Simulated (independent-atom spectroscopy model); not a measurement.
**Nd₂In₃Ni: electron backscattering and penetration**

Material: Nd₂In₃Ni, density 7.596 g/cm³ (from a DFT-relaxed cell). Monte Carlo simulation with 6000 electron tracks, free-atom Dirac elastic cross sections and the Joy-Luo stopping power; no straggling, secondaries or channelling.

Beam tilt 0° from the normal.

| beam (keV) | backscatter coefficient | mean exit energy / beam energy | depth holding 99 % of tracks (nm) | median deposition depth (nm) | radius holding 90 % of exits (nm) |
| --- | --- | --- | --- | --- | --- |
| 20 | 0.40 | 0.74 | 1200 | 360 | 660 |
| 25 | 0.41 | 0.74 | 1800 | 520 | 950 |
| 50 | 0.43 | 0.74 | 5500 | 1600 | 3100 |

Run: 3.5 s of CPU time on 1 thread of Intel(R) Xeon(R) Processor @ 2.60GHz (shared host), peak memory 0.87 GiB.
